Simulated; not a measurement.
Here is the system:

Ta$_{2}$O$_{5}$ (space group Pmmm)

```xyz
7
Lattice="3.6700 0.0000 0.0000 0.0000 3.8590 0.0000 0.0000 0.0000 6.4334" Properties=species:S:1:pos:R:3 pbc="T T T"
O      0.0000     0.0000     2.0635
O      0.0000     0.0000     4.3699
O      1.8350     1.9295     3.2167
Ta     1.8350     0.0000     3.2167
O      1.8350     0.0000     0.0000
Ta     0.0000     0.0000     0.0000
O      0.0000     1.9295     0.0000
```

E(V) scan at fixed shape, V₀ the volume above. The atoms relax within the cell's symmetry.

Method: PBEsol (plane waves to 420 eV, PAW, scalar-relativistic). k mesh 7×7×4 (Γ-centred), Fermi-Dirac smearing 0.05 eV. Energies are smeared free energies. Compression counts positive. Left out: 2 of 9 points, with atoms too close for the PAW data. With the shape held, the modulus is that of even scaling; a crystal free to change shape is softer. Spin-orbit coupling is left out, though Ta is heavy. Ta2O5 is run without spin polarisation. Ta2O5 was relaxed with its symmetry unable to fall. The relaxation of Ta2O5 began in Pccm and ended in this group. The zero of ΔE is the relaxed starting cell.

The scan covers V/V₀ from 0.920 to 1.160 in 7 points.

**Question.** What is the fitted pressure derivative B₀′?

**Answer.** 4.4.

**Question.** What bulk modulus at fixed cell shape B₀ follows from a third-order Birch-Murnaghan fit?

**Answer.** 242 GPa.

(A scan under strain: stresses follow from slopes of the energy per volume, elastic moduli from its curvatures.)
